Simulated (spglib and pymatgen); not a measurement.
# Ti in P6/mmm

Space group P6/mmm (No. 191); a = 4.5674 Å, b = 4.5674 Å, c = 2.8262 Å, α = 90.00°, β = 90.00°, γ = 120.00°

```tsv
atom	site	symmetry	x	y	z
Ti	1a	6/mmm	0.0000	0.0000	0.0000
Ti	2d	-6m2	0.3333	0.6667	0.5000
```

Q: Describe the stacking of atomic layers parallel to (101) and the surface mesh of an ideal cut.

A: Surface mesh 4.567 Å × 5.371 Å, angle 115.2°, area 22.20 Å². The stacking repeats (up to a lateral shift) every 2.300 Å. Layers (atoms within 0.1 Å grouped), per mesh:

```tsv
layer	height (Å)	atoms	gap to next (Å)
1	0.00	Ti	0.38
2	0.38	Ti	0.38
3	0.77	Ti	1.53
```

The structure is the DFT-relaxed one (GGA, GGA+U or r2SCAN) of Materials Project entry mp-72. Worked out with spglib and pymatgen to 0.01 Å.
